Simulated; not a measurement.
According to DFT-PBE with PAW potentials, Ni₃Ge in the Cu3Au type structure (Pm-3m) relaxes to a = 3.578 Å. Ni has 12 nearest neighbours from 2.53 Å (cuboctahedral); Ge has 12 nearest neighbours from 2.53 Å (cuboctahedral). Against the elements it lies at -0.28 eV/atom, with no fitted shifts.

Electronic character: metallic (no gap).

The workflow started from a Materials Project entry (that database holds measured and hypothetical structures alike); the Crystallography Open Database copy checked does not list it. Its standing as an ambient phase is unchecked. Symmetry was held in the PBE relaxation; its stability against distortions is not shown here. The run is not spin-polarised. The references are the lowest solids computed at this level, not always the standard phases. Scalar-relativistic: spin–orbit coupling is off unless named, which matters more the heavier the elements.

Potentials: the later of the program's two PAW sets.
